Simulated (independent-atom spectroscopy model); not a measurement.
## BiF₃: microprobe k-ratios

Material: BiF₃, density 7.928 g/cm³ (from a cell in the Crystallography Open Database). Simulated microprobe data: single-scattering Monte Carlo (8000 tracks, Dirac elastic cross sections, Joy-Luo stopping), k-ratios against notional pure-element standards, absorption on the way out, no fluorescence or Coster-Kronig feeding. H to Be give no line. Absorption of lines under 1 keV comes from tables that are poor there, so their k-ratios are uncertain by tens of per cent; lines near an edge of the matrix are ill-defined too.

Beam 5 keV at normal incidence, take-off angle 40°.

```csv
line,mass share (%),k-ratio,k / mass fraction,escaping fraction,mean depth (nm)
Bi Mα,78.6,0.649,0.83,0.97,31
F Kα,21.4,0.255,1.19,0.74,44
```

Run: 0.54 s of CPU time on 1 thread of Intel(R) Xeon(R) Processor @ 2.60GHz (shared host), peak memory 0.87 GiB. The time includes the standards where they had not yet been cached.
